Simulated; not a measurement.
HfGe2 in space group Cmcm (No. 63; Hf on 4c, Ge on 4c, Ge on 4c) is relaxed with the unnamed program at the PBE level (PAW). What lattice parameters of the conventional cell result?

a = 3.834 Å, b = 14.969 Å, c = 3.794 Å.

Give the free coordinates with the occupied sites.

In one choice of origin and axes:

```json
[
 {"atom": "Hf", "site": "4c", "symmetry": "m2m", "x": "0.0000", "y": "0.1048", "z": "0.2500"},
 {"atom": "Ge", "site": "4c", "symmetry": "m2m", "x": "0.0000", "y": "0.2503", "z": "0.7500"},
 {"atom": "Ge", "site": "4c", "symmetry": "m2m", "x": "0.0000", "y": "0.4388", "z": "0.2500"}
]
```

Is it a metal or does it have a gap at this level?

No gap at this level.

The workflow started from an entry of the Crystallography Open Database (COD). Its standing as an ambient phase is unchecked. The PBE relaxation kept the symmetry of its start; whether a distortion lowers the energy is not shown. No spin polarisation was allowed. Scalar-relativistic: spin–orbit coupling is off unless named, which matters more the heavier the elements.

Potentials: the later of the program's two PAW sets.
